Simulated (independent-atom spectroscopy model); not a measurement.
## Microprobe k-ratios of YbAl₃

Material: YbAl₃, density 5.333 g/cm³ (from a DFT-relaxed cell). k-ratios are calculated against notional pure-element standards by Monte Carlo with 8000 tracks; absorption is included, secondary fluorescence is not, and H to Be give no line.

Beam 20 keV at normal incidence, take-off angle 40°.

```csv
line,mass share (%),k-ratio,k / mass fraction,escaping fraction,mean depth (nm)
Yb Lα,68.1,0.611,0.90,0.95,410
Al Kα,31.9,0.292,0.92,0.64,550
```

Run: 0.77 s of CPU time on 1 thread of Intel(R) Xeon(R) Processor @ 2.60GHz (shared host), peak memory 0.87 GiB. The time includes the standards where they had not yet been cached.
